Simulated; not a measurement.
SiO$_{2}$ in space group P6_222 (No. 180; Si on 3c, O on 6j), the unnamed program at the PBE level (PAW). The conduction-band minimum lies at Γ, with 1 equivalent valley. Second derivatives d²E/dk² of the lowest band at one valley (eV·Å²), along Cartesian directions:

```
direction  d²E/dk²
---------  -------
[100]        14.53
[010]        14.53
[001]        14.99
[110]        14.53
[101]        14.76
[011]        14.76
```

Task: Find the principal effective masses, the density-of-states mass and the conductivity mass.

Result: Off-diagonal terms follow from H_xy = H[110] − (H_xx + H_yy)/2, and m*/mₑ = 7.620 eV·Å² over each eigenvalue: 0.51, 0.52, 0.52. One valley's DOS mass (m₁m₂m₃)^(1/3) = 0.52, conductivity mass 3/(Σ 1/mᵢ) = 0.52 mₑ.

Task: What effective density of states Nc follows at 300 K for parabolic valleys?

Result: Nc = 2.509e19 × 1 × (0.52)^(3/2) ≈ 9.4e18 cm⁻³.

This is a known high-temperature phase of the composition, computed here at zero pressure and temperature. The cell was relaxed with PBE under the symmetry of its start; its stability against distortions is not shown here.

Potentials: the later of the program's two PAW sets.

Edges and masses are those of Kohn–Sham bands, whose gap is no quasiparticle gap.
